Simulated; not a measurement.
The cell comes from COD entry 9008822, which wasn't checked; take it as a given geometry. The listed cell was then made from it by scaling, straining or moving an atom.

An input for SrMg: DFT, PBE, all-electron LAPW, scalar-relativistic.

Command: `dft run input.yaml --threads 1 --pin off --max-ram 2048MiB --backend cpu --events-out ev --progress --plain --runs-dir out` The run took 15 s on 1 thread of Arm Neoverse V1, with other jobs on the host, peak memory 0.37 GiB.

```yaml
crystal:
  lattice:
    - [3.9, 0.078, 0.0]
    - [0.078, 3.9, 0.0]
    - [0.0, 0.0, 3.9]
  atoms:
    - { symbol: Sr, position: [0.5, 0.5, 0.5] }
    - { symbol: Mg, position: [0.0, 0.0, 0.0] }
kpoints:
  mp_grid: { grid: [9, 9, 9] }
scf:
  occupations: { method: fermi_dirac, width: 0.05 }
hamiltonian:
  xc: pbe
  pseudopotentials: { kind: all_electron, lapw: { basis_error: 0.0005 } }
output:
  forces: true
  stress: true
  eigenvalues: true
```

The results part of the log:

```
SCF 1 converged in 9 iterations: F = -91970.376491 eV  dr2 = 1.97e-8
SCF converged after 9 iterations
Free energy (F): -91970.376491 eV
Harris-Foulkes:  -91970.376491 eV  (|F-HF|=3.39e-9)
Internal energy: -91970.364855 eV  (E = F + TS)
E sigma→0 (E₀):  -91970.370673 eV
Entropy (-TS):   -0.011635 eV (-5.818 meV/atom)
Fermi energy:    7.907201 eV
--- Per-component energies (eV) ---
  E_band       = -1577.015033
  E_kinetic    = 94551.669954
  E_xc         = -3311.693492
  E_electrostatic = -183210.341317  (all electrons and nuclei)
  E_smearing   = -0.011635  (= −TS)
  E_closure    = 0.000000  (closes the sum)
  E_atoms      = -91967.379958  (free atoms, spherical and without spin; not in F)
  Σ components = -91970.376491   (vs F -91970.376491, Δ=0.00e0)
  Basis errors (estimates in eV, not in F): energy 1.6e-4 per atom: plane waves 1.4e-4 (7.3e-5 summed), levels above the bands 7.6e-34, relativity 2.0e-8, radial functions 2.0e-5, core shells 3.7e-7; eigenvalues (radial functions only) 1.2e-6; not estimated: angular momenta, meshes, grids; target (lapw.basis_error) 5.0e-4; muffin-tin radii Mg 1.561 Å, Sr 1.772 Å
--- Forces (eV/Å), atoms counted from 1 ---
  atom   1  Sr     0.00000000    -0.00000000    -0.00000000
  atom   2  Mg     0.00000000     0.00000000     0.00000000
  max |Σ_I F_I| component: 1.18e-30 eV/Å
--- Stress (GPa, compression-positive) ---
        6.203764      -1.265910      -0.000000
       -1.265910       6.203764      -0.000000
       -0.000000      -0.000000       6.202291
  P = ⅓ Tr σ = 6.2033 GPa (62.033 kbar)
--- Band table (eV; the first three rows and the last of 125) ---
  k-point 0: bands = ["-114.4887", "-114.4882", "-114.4864", "-114.4856", "-114.4855", "-67.8242", "-34.5897", "-34.5825", "-34.5742", "-27.6077", "-9.5767", "-9.5644", "-9.5492", "2.6547", "8.5715", "8.5851", "12.3489", "12.3502", "12.3611"]
  k-point 1: bands = ["-114.4887", "-114.4882", "-114.4864", "-114.4856", "-114.4855", "-67.8242", "-34.5897", "-34.5827", "-34.5742", "-27.6056", "-9.6010", "-9.5734", "-9.5461", "2.8109", "8.4600", "8.6738", "11.7457", "11.8940", "12.1303"]
  k-point 2: bands = ["-114.4887", "-114.4882", "-114.4864", "-114.4856", "-114.4855", "-67.8242", "-34.5897", "-34.5831", "-34.5742", "-27.6004", "-9.6920", "-9.5651", "-9.5380", "3.2608", "7.9414", "8.9255", "11.0289", "11.2603", "12.1669"]
  k-point 124: bands = ["-114.4887", "-114.4882", "-114.4864", "-114.4856", "-114.4855", "-67.8241", "-34.5909", "-34.5837", "-34.5755", "-27.5587", "-9.7708", "-9.7694", "-9.7656", "6.8415", "7.0895", "7.1941", "9.5305", "11.4403", "11.5112"]
```
